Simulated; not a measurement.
## How far is this Zn₃SeS₂ from the hull?

These are results of an electronic-structure code, DFT PBE, scalar-relativistic, plane waves, PAW, not measurements. Settings: cutoff 420 eV, Γ-centred meshes spaced at most about 0.3 Å⁻¹ (2π included), Gaussian smearing. No spin polarisation.

Energies over the elements count from the elements' standard structures at the same level, with no fitted energy shifts.

These are static total energies at zero pressure. The reference forms of S and Se are held partly by dispersion forces, which this level lacks.

The competitors are the elements and 6 reference phases of this chemical system (from databases or known types: Zn2SeS, ZnS, ZnS2, ZnS3, ZnSe, ZnSe2), relaxed at the same level; other known phases may be missing.

The candidate was reached from: S/Se ordered on a cell of ZnS.

```cif
data_structure
_symmetry_space_group_name_H-M 'P6_3mc'
_symmetry_Int_Tables_number 186
_cell_length_a 3.9158
_cell_length_b 3.9158
_cell_length_c 19.2194
_cell_angle_alpha 90.000
_cell_angle_beta 90.000
_cell_angle_gamma 120.000
_cell_volume 255.22
loop_
_atom_site_label
_atom_site_type_symbol
_atom_site_symmetry_multiplicity
_atom_site_Wyckoff_symbol
_atom_site_fract_x
_atom_site_fract_y
_atom_site_fract_z
_atom_site_occupancy
Zn1 Zn 2 a 0.00000 0.00000 0.00510 1
Zn2 Zn 2 b 0.33333 0.66667 0.16671 1
Zn3 Zn 2 b 0.66667 0.33333 0.32846 1
Se1 Se 2 b 0.66667 0.33333 0.45742 1
S1 S 2 a 0.00000 0.00000 0.12771 1
S2 S 2 b 0.33333 0.66667 0.28960 1
```

The lowest competing mixture at this composition:

| phase | space group | source | share of atoms | ΔE_f (eV/atom) |
| --- | --- | --- | --- | --- |
| ZnS | F-43m (No. 216) | COD | 0.6667 | -0.822 |
| ZnSe | F-43m (No. 216) | Materials Project | 0.3333 | -0.713 |

Task: What are the hull's energy here, the candidate's formation energy and its margin?

Result: The hull lies at -0.786 eV/atom, the weighted sum of the last column. The candidate has -0.774 eV/atom, which is 12 meV/atom above it. The candidate matches no cell in the subsets of the Crystallography Open Database and the Materials Project at hand. That margin is within the range where metastable phases are often made. Whether it is a true minimum wasn't tested by phonons.
